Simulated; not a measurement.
## Is this Mg2ZnSe2S stable against decomposition?

These are results of DFT PBE, scalar-relativistic, plane waves, PAW, not measurements. Settings: cutoff 420 eV, Γ-centred meshes spaced at most about 0.3 Å⁻¹ (2π included), Gaussian smearing. No spin polarisation.

The zero of energy is the elements' standard structures at the same level; no fitted shifts are applied.

Temperature and zero-point effects are left out. The reference forms of S and Se are held partly by dispersion forces, which this level lacks.

The competitors are the elements and 25 reference phases of this chemical system (from databases or known types, among them Mg15Zn, Mg2SeS, Mg2Zn, Mg2Zn11, Mg3Zn, Mg4Se3S, Mg5Se, Mg5Zn), relaxed at the same level; some compounds that the Crystallography Open Database lists (Mg21Zn25, Mg4Zn7) aren't among them, so the margin is a lower bound.

The candidate was reached from: LiYCu2P2 type (P-3m1).

```xyz
6
Lattice="3.7983 0.0000 0.0000 -1.8991 3.2894 0.0000 0.0000 0.0000 9.3108" Properties=species:S:1:pos:R:3 pbc="T T T"
Mg    0.0000    2.1929    3.1694
Mg    1.8991    1.0965    6.1414
Zn    0.0000    0.0000    0.0000
Se    0.0000    2.1929    7.7819
Se    1.8991    1.0965    1.5289
S     0.0000    0.0000    4.6554
```

**Question.** Into what would it decompose?

**Answer.** Its formation energy is -1.009 eV/atom. The lowest competing mixture at this composition is this:

```json
{"phase": "MgS", "space group": "Fm-3m (No. 225)", "source": "textbook type", "share of atoms": "0.3333", "ΔE_f (eV/atom)": "-1.444"}
{"phase": "MgSe", "space group": "P6_3mc (No. 186)", "source": "Materials Project", "share of atoms": "0.3333", "ΔE_f (eV/atom)": "-1.261"}
{"phase": "ZnSe", "space group": "F-43m (No. 216)", "source": "Materials Project", "share of atoms": "0.3333", "ΔE_f (eV/atom)": "-0.713"}
```

The mixture lies at -1.139 eV/atom, and the candidate lies at least 130 meV/atom above it. The candidate matches no cell in the subsets of the Crystallography Open Database and the Materials Project at hand. Whether it is a true minimum wasn't tested by phonons.
